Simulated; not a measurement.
**Cm2N in the antiCdI2 structure**

Level of theory: DFT, PBEsol, scalar-relativistic, collinear spin; plane waves to 420 eV with PAW datasets, Γ-centred 10×10×6 mesh, 0.05 eV Gaussian smearing; PAW files: the program's generated set soft_2.

```yaml
crystal:
  lattice:
    - [3.44598, 0.00000, 0.00000]
    - [-1.72299, 2.98430, 0.00000]
    - [0.00000, 0.00000, 6.06826]
  atoms:
    - { symbol: Cm, position: [0.33333, 0.66667, 0.22469] }
    - { symbol: Cm, position: [0.66667, 0.33333, 0.77531] }
    - { symbol: N, position: [0.00000, 0.00000, 0.00000] }
```

The structure was built from a prototype; whether the compound forms in it isn't claimed.

Magnetic state: ferromagnetic, site spin moments Cm 6.24; N -0.06 μB.

Problem. Which orbitals carry the states at the Fermi level, and how many states are there?

Solution. Within 0.1 eV of it: Cm 6d 58 %, Cm 5f 25 % (shares among the projected shells). The density of states at the Fermi level is about 3.3 states/eV per cell, averaged over 0.3 eV.

Density of states (tetrahedra, averaged over 0.4 eV; states/eV per cell of 3 atoms; energy in eV from the Fermi level; projections on Löwdin-orthogonalised atomic orbitals, summed over sites):

| E | total | Cm 5f up | Cm 5f down | Cm 6d up | Cm 6d down | N 2p |
| --- | --- | --- | --- | --- | --- | --- |
| -6.05 | 0.1 | 0.0 | 0.0 | 0.0 | 0.0 | 0.0 |
| -5.65 | 0.3 | 0.0 | 0.0 | 0.1 | 0.0 | 0.1 |
| -5.25 | 1.4 | 0.1 | 0.0 | 0.4 | 0.0 | 0.6 |
| -4.85 | 2.0 | 0.2 | 0.0 | 0.3 | 0.2 | 0.9 |
| -4.45 | 3.4 | 0.6 | 0.1 | 0.4 | 0.3 | 1.6 |
| -4.05 | 3.2 | 0.5 | 0.1 | 0.4 | 0.3 | 1.7 |
| -3.65 | 3.0 | 0.1 | 0.2 | 0.1 | 0.5 | 1.8 |
| -3.25 | 2.2 | 0.3 | 0.1 | 0.0 | 0.4 | 1.2 |
| -2.85 | 11.9 | 11.2 | 0.0 | 0.5 | 0.0 | 0.0 |
| -2.45 | 17.7 | 17.1 | 0.0 | 0.4 | 0.0 | 0.1 |
| -2.05 | 3.4 | 2.6 | 0.0 | 0.4 | 0.0 | 0.3 |
| -1.65 | 1.9 | 1.0 | 0.0 | 0.4 | 0.0 | 0.3 |
| -1.25 | 1.4 | 0.3 | 0.0 | 0.5 | 0.1 | 0.2 |
| -0.85 | 1.5 | 0.1 | 0.1 | 0.5 | 0.4 | 0.1 |
| -0.45 | 1.7 | 0.1 | 0.2 | 0.5 | 0.6 | 0.1 |
| -0.05 | 3.7 | 0.1 | 0.9 | 1.2 | 0.9 | 0.2 |
| 0.35 | 4.6 | 0.1 | 2.3 | 0.8 | 0.9 | 0.2 |
| 0.75 | 8.4 | 0.1 | 5.9 | 1.1 | 0.8 | 0.1 |
| 1.15 | 13.7 | 0.0 | 12.5 | 0.4 | 0.5 | 0.1 |
| 1.55 | 8.9 | 0.0 | 7.9 | 0.3 | 0.5 | 0.1 |
| 1.95 | 4.0 | 0.0 | 2.4 | 0.5 | 0.8 | 0.2 |
| 2.35 | 2.7 | 0.0 | 0.8 | 0.7 | 0.8 | 0.2 |
| 2.75 | 1.8 | 0.0 | 0.2 | 0.8 | 0.4 | 0.2 |
| 3.15 | 1.5 | 0.0 | 0.1 | 0.9 | 0.2 | 0.2 |
| 3.55 | 2.0 | 0.0 | 0.2 | 0.9 | 0.5 | 0.2 |
| 3.95 | 2.5 | 0.0 | 0.2 | 1.0 | 0.7 | 0.3 |
| 4.35 | 2.6 | 0.0 | 0.2 | 1.0 | 0.8 | 0.3 |
| 4.75 | 2.1 | 0.0 | 0.1 | 0.6 | 0.8 | 0.2 |
| 5.15 | 2.5 | 0.0 | 0.1 | 0.8 | 1.0 | 0.2 |
| 5.55 | 2.7 | 0.0 | 0.1 | 0.9 | 1.0 | 0.2 |
| 5.95 | 2.3 | 0.0 | 0.0 | 1.0 | 0.7 | 0.2 |

Without a U the 5f levels of Cm lie too near the Fermi level, so their share of the states there, and what hangs on it, is overstated. No spin–orbit coupling, a notable omission for heavy elements. The run wasn't fully tested for a lower electronic state. The program found that the saved state from which it went on wasn't the lowest. Site moments are of spin, integrated over atomic spheres. No antiparallel order was tried.

Run time: a run of the calculation behind this (3 atoms in its input, 2 SCF iterations) took 32 s of wall time on 4 threads of Arm Neoverse N1, with a peak memory of 0.85 GiB. The command was `dft run input.yaml --threads 4 --pin off --max-ram 4096MiB --backend cpu --events-out ev --progress --plain --runs-dir out`. The host was shared, and the program was a development build.
